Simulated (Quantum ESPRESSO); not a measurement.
**Kohn-Sham bands of Rb$_{2}$S (anti-fluorite)**

```
CELL_PARAMETERS angstrom
      0.00000     3.88866     3.88866
      3.88866     0.00000     3.88866
      3.88866     3.88866     0.00000
ATOMIC_POSITIONS crystal
  Rb 0.75000 0.75000 0.75000
  Rb 0.25000 0.25000 0.25000
  S  0.00000 0.00000 0.00000
```

Structure: Materials Project mp-8041, symmetrised, not relaxed again. COD (Crystallography Open Database) has the formula in 2 space groups, this one among them (matched by group alone). Method: PBEsol plane waves in Quantum ESPRESSO 7.5 (PseudoDojo norm-conserving files, 42 Ry, no spin polarisation, no spin-orbit coupling), Bloch states on a 8×8×8 mesh through Γ, Wannier90 4.0.1. Density: 8×8×8 mesh, Gaussian smearing 0.01 Ry.

Energies are relative to the valence-band maximum; weights are on the orthonormalised atomic waves of the pseudopotential files, averaged over the group. 24 electrons a cell are treated as valence.

Question: Into which isolated groups do the bands fall, where do they lie and what are they made of?

Answer: 
```csv
bands,from (eV),to (eV),filling,weight on atomic waves
1–2,-26.19,-26.07,filled,Rb 4s 97 %
3–8,-10.98,-9.96,filled,Rb 4p 95 %
9,-9.63,-9.11,filled,"S 3s 70 %, Rb 4p 26 %"
10–12,-0.79,0.00,filled,"S 3p 88 %, Rb 5s 7 %"
13,1.92,4.06,empty,"Rb 5s 41 %, S 3p 9 %"
```

The Kohn-Sham gap over both meshes and the path is 1.92 eV.
